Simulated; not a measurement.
LaScO3:
```
CELL_PARAMETERS angstrom
      5.79595     0.00000     0.00000
      0.00000     8.09642     0.00000
      0.00000     0.00000     5.67826
ATOMIC_POSITIONS crystal
  La 0.95608 0.25000 0.01092
  La 0.04392 0.75000 0.98908
  La 0.54392 0.75000 0.51092
  La 0.45608 0.25000 0.48908
  O  0.29587 0.94787 0.70424
  O  0.70413 0.44787 0.29576
  O  0.20413 0.05213 0.20424
  O  0.79587 0.55213 0.79576
  O  0.70413 0.05213 0.29576
  O  0.29587 0.55213 0.70424
  O  0.79587 0.94787 0.79576
  O  0.20413 0.44787 0.20424
  Sc 0.50000 0.00000 0.00000
  Sc 0.50000 0.50000 0.00000
  Sc 0.00000 0.00000 0.50000
  Sc 0.00000 0.50000 0.50000
  O  0.53216 0.25000 0.90203
  O  0.46784 0.75000 0.09797
  O  0.96784 0.75000 0.40203
  O  0.03216 0.25000 0.59797
```

Relaxed with r²SCAN. Special points in fractions of this cell's reciprocal vectors: Γ (0.000, 0.000, 0.000); X (0.500, 0.000, 0.000); S (0.500, 0.500, 0.000); Y (0.000, 0.500, 0.000); Z (0.000, 0.000, 0.500); U (0.500, 0.000, 0.500); R (0.500, 0.500, 0.500); T (0.000, 0.500, 0.500).

Task: List the band energies nearest the valence-band maximum at these points for plane-wave PAW r²SCAN with spin–orbit coupling.

Result: In eV from the valence-band maximum; about four levels below and three above (degenerate sets whole), none deeper than 8.9 eV; points with the same levels are listed once.

| k | below | above |
|---|---|---|
| Γ | -0.05 -0.05 0.00 0.00 | 4.49 4.49 4.74 4.74 |
| X | -0.10 -0.10 -0.10 -0.10 | 5.06 5.06 5.06 5.06 |
| S | -0.26 -0.26 -0.26 -0.26 -0.26 -0.26 -0.26 -0.26 | 5.15 5.15 5.15 5.15 |
| Y | -0.18 -0.18 -0.18 -0.18 | 4.81 4.81 4.81 4.81 |
| Z | -0.13 -0.13 -0.13 -0.13 | 4.94 4.94 4.94 4.94 |
| U | -0.26 -0.26 -0.26 -0.26 | 4.76 4.76 4.76 4.76 |
| R | -0.26 -0.26 -0.26 -0.26 | 5.01 5.01 5.01 5.01 |
| T | -0.16 -0.16 -0.16 -0.16 | 5.04 5.04 5.04 5.04 |

Space group Pnma. Symmetry was held in the r²SCAN relaxation. No spin polarisation was allowed.

Potentials: the later of the program's two PAW sets.
